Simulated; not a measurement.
HgO:
```yaml
crystal:
  lattice:
    - [3.52143, 0.00000, 0.00000]
    - [-1.76071, 3.04965, 0.00000]
    - [0.00000, 0.00000, 8.61737]
  atoms:
    - { symbol: Hg, position: [0.24604, 0.24604, 0.50000] }
    - { symbol: Hg, position: [0.75396, 0.00000, 0.83333] }
    - { symbol: Hg, position: [0.00000, 0.75396, 0.16667] }
    - { symbol: O, position: [0.53477, 0.53477, 0.00000] }
    - { symbol: O, position: [0.46523, 0.00000, 0.33333] }
    - { symbol: O, position: [0.00000, 0.46523, 0.66667] }
```

Tensor components refer to the Cartesian frame of this cell.

### Question
Give the high-frequency dielectric tensor and the Born effective charge tensors of the independent atoms from DFPT, DFT-LDA with PAW potentials.

### Answer

ε∞:
```
6.01  0.00  0.00
0.00  6.01  0.00
0.00  0.00  7.21
```
Z* of atom 1 (Hg), rows: field, columns: displacement, in e:
```
 1.95  -0.36  -0.14
-0.36   1.54   0.08
-0.65   0.38   2.46
```
Z* of atom 4 (O), rows: field, columns: displacement, in e:
```
-1.78   0.07  -0.14
 0.07  -1.71   0.08
-0.24   0.14  -2.46
```

Space group P3_121. The workflow started from a Materials Project entry (that database holds measured and hypothetical structures alike); the Crystallography Open Database copy checked does not list it. COD files the formula under space group No. 44, 62, so this cell is another polymorph or a model. Its standing as an ambient phase is unchecked. The cell was relaxed with LDA under the symmetry of its start; phonons on a q-mesh show no instability. A crystal of weakly bound chains computed without a dispersion correction: the cell and the soft elastic constants depend strongly on that. Scalar-relativistic: spin–orbit coupling is off unless named, which matters more the heavier the elements.

Potentials: the later of the program's two PAW sets.
